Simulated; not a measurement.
Starting cell, TaS₂ (CdI2 type):

```yaml
crystal:
  lattice:
    - [3.32882, 0.00000, 0.00000]
    - [-1.66441, 2.88285, 0.00000]
    - [0.00000, 0.00000, 5.78549]
  atoms:
    - { symbol: Ta, position: [0.00000, 0.00000, 0.00000] }
    - { symbol: S, position: [0.33333, 0.66667, 0.26700] }
    - { symbol: S, position: [0.66667, 0.33333, 0.73300] }
```

In this cell atom 3 (S, nearest neighbour Ta at 2.466 Å; its periodic images, 3.3 Å or more away, move with it) is moved by s along Cartesian [111], unit vector (0.577, 0.577, 0.577); all other atoms and the cell stay fixed.

Level of theory: PBE-D3(BJ) (plane waves to 420 eV, PAW, scalar-relativistic). k mesh 13×13×7 (Γ-centred), Fermi-Dirac smearing 0.05 eV. Energies are smeared free energies. With partly filled bands, energies and forces of such displacements shift with the k mesh and the smearing. Spin-orbit coupling is left out, though Ta is heavy. TaS2 is run without spin polarisation. TaS2 was relaxed with its symmetry unable to fall. The zero of ΔE is the undisplaced structure.

Successive frames, forces in eV/Å:

```tsv
frame	ΔE (eV/cell)	F on Ta1	F on S2	F on S3
s = 0.100 Å	0.049	(0.273, 0.320, 0.797)	(0.119, 0.120, 0.135)	(-0.392, -0.440, -0.932)
s = 0.050 Å	0.012	(0.134, 0.144, 0.375)	(0.058, 0.058, 0.070)	(-0.192, -0.202, -0.444)
s = 0.000 Å	0.000	(0.000, 0.000, 0.000)	(0.000, 0.000, 0.005)	(0.000, 0.000, -0.005)
s = -0.050 Å	0.011	(-0.124, -0.116, -0.328)	(-0.055, -0.054, -0.060)	(0.179, 0.171, 0.388)
```

### Question
What are the energy and the forces in the next frame, s = -0.100 Å?

### Answer
ΔE (eV/cell) = 0.042.

| atom | Fx | Fy | Fz |
|---|---|---|---|
| Ta1 | -0.236 | -0.210 | -0.611 |
| S2 | -0.105 | -0.104 | -0.126 |
| S3 | 0.341 | 0.314 | 0.737 |

(For displaced atoms, the force is minus the slope of the energy, and its curvature is a force constant, which sets phonon frequencies.)
